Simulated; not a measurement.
BP in space group P4_2/mnm (No. 136; B on 4f, P on 4g), PBEsol (plane waves, PAW). The conduction-band minimum lies on the Γ–Z line, 59 % of the way from Γ, with 2 equivalent valleys. Second derivatives d²E/dk² of the lowest band at one valley (eV·Å²), along Cartesian directions:

```tsv
direction	d²E/dk²
[100]	24.00
[010]	24.00
[001]	16.53
[110]	23.99
[101]	20.26
[011]	20.26
```

Find the principal effective masses, the density-of-states mass and the conductivity mass.

Off-diagonal terms follow from H_xy = H[110] − (H_xx + H_yy)/2, and m*/mₑ = 7.620 eV·Å² over each eigenvalue: 0.32, 0.32, 0.46. One valley's DOS mass (m₁m₂m₃)^(1/3) = 0.36, conductivity mass 3/(Σ 1/mᵢ) = 0.35 mₑ.

What effective density of states Nc follows at 300 K for parabolic valleys?

Nc = 2.509e19 × 2 × (0.36)^(3/2) ≈ 1.1e19 cm⁻³.

With the computed static dielectric constant 9.14 (mean of the diagonal), estimate a hydrogenic donor's binding energy and radius.

E = 13.606 eV × 0.35/9.14² ≈ 57 meV; a = 0.529 Å × ε/m* ≈ 14 Å. Semilocal masses tend to be too small where the gap is.

The start of the workflow was typed in or built on a structure type; neither database checked (COD, Materials Project) lists it. It is not the phase usual at ambient conditions (space group No. 216). Symmetry was held in the PBEsol relaxation; phonons on a q-mesh show no instability.

Potentials: the earlier of the program's two PAW sets. The files were generated under PBE; for other functionals the program regenerates the frozen cores, and for LDA and PBEsol the local potential too.
